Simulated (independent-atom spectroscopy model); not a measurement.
Calculated for a thin film: kinematic factor at the mean atomic weight, Rutherford cross section in the laboratory frame with L'Ecuyer screening, area = atoms × cross section. Energy loss, isotope splitting and nuclear resonances are left out, resolution is ideal, and atoms about as light as the ion give no peak. Conditions: 2 MeV ⁴He ions, scattering angle 120°.

Question: Which composition gives this spectrum?

```
energy (keV)  relative intensity
        1820                16.8
        1861               100.0
        1881                37.5
```

In this model the signal per atom, relative to the largest, is 0.447 for the peak at 1820, 0.762 for the peak at 1861, 1.00 for the peak at 1881.

A. Er₁₄Te₂Pt
B. Er₁₄Te₄Pt₃
C. Er₁₄TePt₄
D. Er₇Te₂Pt₂

Answer: D. Assignments: 1820 Te, 1861 Er, 1881 Pt. Intensity over signal per atom gives Te 16.8/0.447 ≈ 37, Er 100.0/0.762 ≈ 130, Pt 37.5/1.00 ≈ 37, in the ratio 2 : 7 : 2.
